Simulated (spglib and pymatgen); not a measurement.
Film: Te2W, P6₃/mmc (No. 194), a = b = 3.5616 Å, c = 14.8472 Å, α = β = 90.00°, γ = 120.00°.

Substrate: GaN, P6₃mc (No. 186), a = b = 3.1889 Å, c = 5.1924 Å, α = β = 90.00°, γ = 120.00°; face (100).

Find a small coincidence cell for low-index faces of Te2W on GaN (100), and its misfit.

One answer among several that fit: lattice matching after Zur and McGill, cells up to 250 Å², about 3 % in length and 1 % in angle, strain as put on the film; geometry alone, chemistry at the interface ignored.

| film face | film meshes | substrate meshes | area (Å²) | side 1 (Å) | side 2 (Å) | angle (°) | strain 1 (%) | strain 2 (%) |
|---|---|---|---|---|---|---|---|---|
| (001) | 22 | 15 | 248.4 | 15.58 | 16.77 | 72.0 | +0.3 | +2.7 |
| (100) | none | – | – | – | – | – | – | – |
| (110) | 2 | 11 | 182.1 | 6.09 | 29.89 | 89.9 | -1.2 | +0.7 |
| (101) | none | – | – | – | – | – | – | – |

GaN: The structure is the DFT-relaxed one (GGA, GGA+U or r2SCAN) of Materials Project entry mp-804.

The structure is the DFT-relaxed one (GGA, GGA+U or r2SCAN) of Materials Project entry mp-1019322. (spglib and pymatgen; tolerance 0.01 Å.)
